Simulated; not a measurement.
A starting guess for AgW:

```
CELL_PARAMETERS angstrom
      2.82555     0.00000     0.00000
      0.00000     2.82555     0.00000
      0.00000     0.00000     3.91602
ATOMIC_POSITIONS crystal
  Ag 0.00000 0.00000 0.00000
  W  0.50000 0.50000 0.50000
```

### Question
What pressure does DFT-PBE with PAW potentials find here?

### Answer
12.0 GPa.

### Question
Cell and atoms are relaxed under the start's symmetry. What changes?

### Answer
The volume grows by 5.7 % and the energy changes by -167 meV/atom; space group P4/mmm. Structure at the end of this first relaxation, on a 12 × 12 × 9 k-mesh:
```
CELL_PARAMETERS angstrom
      2.69335     0.00000     0.00000
      0.00000     2.69335     0.00000
      0.00000     0.00000     4.55655
ATOMIC_POSITIONS crystal
  Ag 0.00000 0.00000 0.00000
  W  0.50000 0.50000 0.50000
```

The start of the workflow was typed in or built on a structure type; neither database checked (COD, Materials Project) lists it. Whether it is the stable phase at ambient conditions was not checked. The PBE relaxation kept the symmetry of its start; whether a distortion lowers the energy is not shown. No spin polarisation was allowed. Its formation energy is positive at this level, so the cell may be metastable or incomplete. Spin–orbit coupling is left out wherever it is not named.

Potentials: the later of the program's two PAW sets.
